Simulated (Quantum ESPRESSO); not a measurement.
```yaml
crystal:
  lattice:
    - [-2.76579, 2.76579, 3.91472]
    - [2.76579, -2.76579, 3.91472]
    - [2.76579, 2.76579, -3.91472]
  atoms:
    - { symbol: Sr, position: [0.75000, 0.25000, 0.50000] }
    - { symbol: Sr, position: [0.25000, 0.75000, 0.50000] }
    - { symbol: Ti, position: [0.00000, 0.00000, 0.00000] }
    - { symbol: Ti, position: [0.50000, 0.50000, 0.00000] }
    - { symbol: O, position: [0.24105, 0.74105, 0.98210] }
    - { symbol: O, position: [0.75895, 0.25895, 0.01790] }
    - { symbol: O, position: [0.74105, 0.75895, 0.50000] }
    - { symbol: O, position: [0.25895, 0.24105, 0.50000] }
    - { symbol: O, position: [0.75000, 0.75000, 0.00000] }
    - { symbol: O, position: [0.25000, 0.25000, 0.00000] }
```
Geometry: a computed entry of the Materials Project; it was not checked against measured cells. It is SrTiO3 in I4/mcm; whether this form has been observed was not checked. Stability against distortions was not tested. The run has no spin polarisation.

A lattice sum over point charges, one formal value an element (Sr +2, Ti +4, O -2), with no Sternheimer factor, costs far less than a self-consistent run. Taken along the main axis of each site's self-consistent tensor, it gives:

```
site                   V along that axis, point charges (a.u.)
---------------------  ---------------------------------------
Sr (atoms 1, 2)                                         -0.001
O1 (atoms 5, 6, 7, 8)                                    0.211
O2 (atoms 9, 10)                                         0.211
```

How do the values of the PAW reconstruction of the field gradient on a scalar-relativistic PBE ground state (a modified build of Quantum ESPRESSO, JTH datasets) compare?


```json
[
 {"site": "Sr", "Vzz, PAW (a.u.)": "-0.023", "PAW over point charges": "–"},
 {"site": "O1", "Vzz, PAW (a.u.)": "0.126", "PAW over point charges": "0.6"},
 {"site": "O2", "Vzz, PAW (a.u.)": "0.125", "PAW over point charges": "0.6"}
]
```
  Cores are frozen. Against all-electron runs on small test molecules, this scheme's |Vzz| missed by −2 to +6 % on O. Sr had no test against all-electron runs.
